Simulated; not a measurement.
Sb₂Os:
```cif
data_Os2Sb4
_chemical_formula_sum 'Os2 Sb4'
_space_group_name_H-M_alt 'Pnnm'
_space_group_IT_number 58
_space_group_name_Hall '-P 2 2n'
_cell_length_a 6.01446
_cell_length_b 6.76391
_cell_length_c 3.25413
_cell_angle_alpha 90.000
_cell_angle_beta 90.000
_cell_angle_gamma 90.000
loop_
_atom_site_label
_atom_site_type_symbol
_atom_site_symmetry_multiplicity
_atom_site_Wyckoff_symbol
_atom_site_fract_x
_atom_site_fract_y
_atom_site_fract_z
_atom_site_occupancy
Os1 Os 2 a 0.00000 0.00000 0.00000 1
Sb1 Sb 4 g 0.18161 0.35792 0.00000 1
```

Relaxed with PBE.

### Question
Which orbitals make up the states near the band edges in plane-wave PAW PBE?

### Answer
Top 1 eV of the valence band: Os 5d 58 %, Sb 5p 37 %. Bottom 1 eV of the conduction band: Os 5d 61 %, Sb 5p 30 %, Sb 5s 5 %. Projections are on Löwdin-orthogonalised atomic valence shells; empty p or d shells of many metals are not among them.

### Question
Tabulate the density of states.

### Answer
States/eV per cell of 6 atoms, in 0.25 eV bins, energy from the valence-band maximum.

| E (eV) | total | Sb 5p | Os 5d | Sb 5s |
|---|---|---|---|---|
| -7.89 | 1.73 | 0.17 | 0.23 | 1.25 |
| -7.64 | 0.65 | 0.08 | 0.05 | 0.50 |
| -7.39 | 0.05 | 0.01 | 0.00 | 0.04 |
| -7.14 | 0.00 | 0.00 | 0.00 | 0.00 |
| -6.89 | 0.00 | 0.00 | 0.00 | 0.00 |
| -6.64 | 0.00 | 0.00 | 0.00 | 0.00 |
| -6.39 | 0.00 | 0.00 | 0.00 | 0.00 |
| -6.14 | 0.06 | 0.04 | 0.01 | 0.00 |
| -5.89 | 0.23 | 0.14 | 0.02 | 0.01 |
| -5.64 | 1.29 | 0.85 | 0.20 | 0.07 |
| -5.39 | 2.45 | 1.63 | 0.42 | 0.12 |
| -5.14 | 3.91 | 2.44 | 0.84 | 0.23 |
| -4.89 | 3.66 | 2.29 | 0.81 | 0.20 |
| -4.64 | 3.46 | 2.16 | 0.86 | 0.18 |
| -4.39 | 3.91 | 2.34 | 1.15 | 0.19 |
| -4.14 | 4.04 | 2.25 | 1.43 | 0.16 |
| -3.89 | 3.57 | 1.82 | 1.45 | 0.15 |
| -3.64 | 4.02 | 1.86 | 1.88 | 0.13 |
| -3.39 | 4.58 | 2.06 | 2.25 | 0.13 |
| -3.14 | 5.76 | 2.73 | 2.59 | 0.21 |
| -2.89 | 5.22 | 2.26 | 2.57 | 0.19 |
| -2.64 | 5.74 | 2.20 | 3.14 | 0.18 |
| -2.39 | 5.62 | 2.26 | 2.92 | 0.21 |
| -2.14 | 5.81 | 2.08 | 3.30 | 0.21 |
| -1.89 | 6.40 | 2.14 | 3.85 | 0.17 |
| -1.64 | 10.07 | 2.57 | 6.95 | 0.24 |
| -1.39 | 7.88 | 2.02 | 5.45 | 0.13 |
| -1.14 | 3.86 | 1.42 | 2.19 | 0.10 |
| -0.89 | 5.20 | 2.08 | 2.80 | 0.13 |
| -0.64 | 5.53 | 1.81 | 3.43 | 0.12 |
| -0.39 | 8.84 | 3.14 | 5.25 | 0.16 |
| -0.14 | 0.91 | 0.45 | 0.41 | 0.01 |
| 0.11 | 0.00 | 0.00 | 0.00 | 0.00 |
| 0.36 | 0.10 | 0.03 | 0.06 | 0.00 |
| 0.61 | 1.13 | 0.34 | 0.70 | 0.06 |
| 0.86 | 2.98 | 0.80 | 1.91 | 0.17 |
| 1.11 | 4.34 | 1.29 | 2.68 | 0.20 |
| 1.36 | 1.48 | 0.68 | 0.59 | 0.13 |
| 1.61 | 1.51 | 0.66 | 0.52 | 0.23 |
| 1.86 | 2.39 | 0.94 | 0.86 | 0.40 |
| 2.11 | 4.14 | 1.73 | 1.42 | 0.58 |
| 2.36 | 5.42 | 2.45 | 1.80 | 0.62 |
| 2.61 | 4.39 | 2.22 | 1.28 | 0.43 |
| 2.86 | 4.80 | 2.59 | 1.17 | 0.38 |
| 3.11 | 3.80 | 2.15 | 0.84 | 0.25 |
| 3.36 | 4.48 | 2.75 | 0.83 | 0.26 |
| 3.61 | 3.05 | 2.01 | 0.50 | 0.16 |
| 3.86 | 2.41 | 1.60 | 0.37 | 0.10 |
| 4.11 | 3.69 | 2.26 | 0.60 | 0.13 |
| 4.36 | 4.33 | 2.54 | 0.68 | 0.13 |
| 4.61 | 3.93 | 2.27 | 0.59 | 0.12 |
| 4.86 | 3.07 | 1.80 | 0.48 | 0.09 |
| 5.11 | 2.60 | 1.40 | 0.34 | 0.08 |

The workflow started from an entry of the Crystallography Open Database (COD, 298 K). Whether it is the stable phase at ambient conditions was not checked. The cell was relaxed with PBE under the symmetry of its start; its stability against distortions is not shown here. No spin polarisation was allowed. Scalar-relativistic: spin–orbit coupling is off unless named, which matters more the heavier the elements.

Potentials: the later of the program's two PAW sets.
